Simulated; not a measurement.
## Pa, a known structure type with other elements, at an estimated volume

```
Pa
1.0
     3.38655    0.00000    0.00000
    -1.69327    2.93284    0.00000
     0.00000    0.00000    5.30395
Pa
2
Cartesian
  0.0000 1.9552 1.3260
  1.6933 0.9776 3.9780
```

Method: PBEsol, no spin polarisation; PAW, plane waves to 420 eV, 11×11×7 Γ-centred mesh, fermi-dirac occupations (width 0.1 eV), atoms fixed.

(1) What does the stress say?

(2) What do density and ELF say about some of the short contacts?

(3) What happens at the Fermi level?

Origin: a known structure type with other elements, at an estimated volume, so it need not be a known compound. Caveats: many states at the Fermi level without spin polarisation, so a magnetic state may lie lower.

Results:

(1) The pressure is -7.4 GPa (compression positive), so with the atoms held at these fractions the cell would first shrink. The principal stresses -13.1, -13.1, 4.0 GPa differ, so its shape would change too.

(2) Pa–Pa at 3.29 Å: least valence density 0.23 e/Å³ and ELF 0.18 there. Both are smooth PAW fields, read partly inside the augmentation spheres.

(3) It is a metal, with about 4.8 states/eV a cell as the mean within 0.25 eV of the Fermi level, mostly Pa f (69 %) and Pa d (25 %).

Timing: the run behind this (2 atoms in its input) took 8.6 s of wall time on one thread (processor not recorded). The program was a development build.
